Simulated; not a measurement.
## Computed properties of MnGe

MnGe:
```xyz
8
Lattice="4.8020 0.0000 0.0000 0.0000 4.8020 0.0000 0.0000 0.0000 4.8020" Properties=species:S:1:pos:R:3 pbc="T T T"
Mn     3.0638     0.6628     1.7381
Mn     4.1391     4.1391     4.1391
Mn     0.6628     1.7381     3.0638
Mn     1.7381     3.0638     0.6628
Ge     1.6438     4.0448     3.1582
Ge     0.7572     0.7572     0.7572
Ge     4.0448     3.1582     1.6438
Ge     3.1582     1.6438     4.0448
```
The run is spin-polarised; directions of the spins, atom by atom: ↑ ↑ ↑ ↑ ↓ ↓ ↓ ↓.

Space group P2_13 (No. 198); conventional cell a = b = c = 4.802 Å, α = β = γ = 90.00°.

Method: DFT-r²SCAN with PAW potentials. Geometry: relaxed at this level of theory. Other levels are named where they apply.

### Cell and energy

```yaml
volume_per_atom: 13.84 Å³
density: 7.65 g/cm³
Formation energy from the elements (no fitted shifts): -0.060 eV/atom
```

### Electronic structure

```yaml
electronic_character: metallic (no gap)
Density of states at the Fermi level: 0.47 states/eV per atom (mean over ±0.08 eV)
```

### Magnetism

```yaml
magnetic_order: ferromagnetic (Mn moments parallel; small induced moments on Ge point the other way)
net_moment: 1.26 μB per atom
```

### Charges

```yaml
bader_charges: Mn +0.43, Ge -0.43 e
```

The workflow started from a Materials Project entry (that database holds measured and hypothetical structures alike); the Crystallography Open Database copy checked does not list it. Its standing as an ambient phase is unchecked. Symmetry was held in the r²SCAN relaxation; whether a distortion lowers the energy is not shown. Magnetic state: ferromagnetic, chosen from 5 collinear starts compared on coarse meshes (ties went to the first, and starts can fall back to one state), not a proven ground state. Other orbital occupations within this spin state were not tried. For itinerant 3d metals, meta-GGAs of the SCAN family and hybrids are commonly reported to give too large moments. The references are the lowest solids computed at this level, not always the standard phases. The manganese reference at this level is a Cmcm phase, not α-Mn. Spin–orbit coupling is left out wherever it is not named.

Potentials: the later of the program's two PAW sets.
